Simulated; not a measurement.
### Question
Each is relaxed and computed with LDA in a plane-wave PAW code. Which is the only one with a gap?
(A) LaAs, rock salt
(B) NbC, rock salt
(C) CaS, rock salt
(D) InAs, rock salt

### Answer
C, CaS, rock salt. CaS: gap 1.97 eV (indirect); LaAs: metal; InAs: metal; NbC: metal. Not the usual ambient phase: InAs, rock salt. Standing as an ambient phase not checked: LaAs, rock salt. All cells were relaxed under the symmetry of their starts (and spin orders); stability against distortions was not tested throughout. Rows with no word on spin ran without spin polarisation. Scalar-relativistic: spin–orbit coupling is off unless named, which matters more the heavier the elements.

Potentials: the later of the program's two PAW sets.
